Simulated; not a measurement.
In DFT-PBEsol with PAW potentials, SnIr₃N in the anti-perovskite structure (Pm-3m) relaxes to a = 4.131 Å. Sn has 12 nearest neighbours from 2.92 Å (cuboctahedral); N has 6 nearest neighbours from 2.07 Å (octahedral). Against the elements it lies at 0.62 eV/atom, with no fitted shifts.

Electronic character: metallic (no gap). Gap from PBEsol with spin–orbit coupling: none (metallic). The magnetic state found is non-magnetic (starting moments vanished).

An equation-of-state fit gives a bulk modulus of 256 GPa. The relaxed-ion elastic constants in GPa are C11 = 316, C12 = 224, C44 = -9.3. The highest mode at Γ lies at 232 cm⁻¹.

The start of the workflow was typed in or built on a structure type; neither database checked (COD, Materials Project) lists it. Whether it is the stable phase at ambient conditions was not checked. The cell was relaxed with PBEsol under the symmetry of its start. At this level the phase is dynamically unstable (imaginary phonons). The workflow began spin-polarised and lost its moments. The volume moved by 18 % from the start of the relaxation. Its formation energy is positive at this level, so the cell may be metastable or incomplete. As this level gives no gap, shear constants depend on the k-mesh and smearing (Fermi–Dirac, 0.1 eV here). As this level gives no gap, phonon frequencies hold no LO–TO term and depend on the k-mesh and smearing (Fermi–Dirac, 0.1 eV here). On the denser mesh and wider smearing of the elastic run this cell carries a stress of 0.3 GPa. The references are the lowest solids computed at this level, not always the standard phases (solids in place of the gases). Spin–orbit coupling is left out wherever it is not named.

Potentials: the earlier of the program's two PAW sets. The files were generated under PBE; for other functionals the program regenerates the frozen cores, and for LDA and PBEsol the local potential too.
